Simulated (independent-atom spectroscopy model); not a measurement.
**Simulated characterisation of YInCu₄**

Density 8.224 g/cm³ (from a DFT-relaxed cell); formula mass 458 g/mol; mass fractions Y 19.4 %, In 25.1 %, Cu 55.5 %.

**Ion backscattering.** Simulated ion backscattering from a thin film (Rutherford cross sections with L'Ecuyer screening, mean atomic weights, no energy loss or resonances); ideal resolution, and atoms about as light as the ion give no peak.

Conditions: 2 MeV ⁴He ions, scattering angle 170°.

| energy (keV) | assignment | relative intensity | kinematic factor | cross section (b/sr) |
| --- | --- | --- | --- | --- |
| 1557 | Cu | 100.0 | 0.7785 | 1.09 |
| 1672 | Y | 45.3 | 0.8362 | 1.98 |
| 1741 | In | 71.4 | 0.8707 | 3.12 |

**Neutron scattering length density.** Calculated from tabulated bound coherent scattering lengths (real part) and cross sections, with absorption scaled as 1/v; nuclear scattering only. The compound holds a resonant absorber, so the scattering length and the 1/v rule are uncertain.

Wavelength 10 Å.

- Scattering length density: 4.62 × 10⁻⁶ Å⁻²
- Absorption coefficient: 12.6 cm⁻¹
- Incoherent coefficient: 0.0313 cm⁻¹
- N × coherent cross section (no crystal structure): 0.428 cm⁻¹
- 1/e length, absorption and incoherent: 0.789 mm
- X-ray scattering length density at Cu Kα (rₑNΣf₁, Henke): 59.7 × 10⁻⁶ Å⁻²
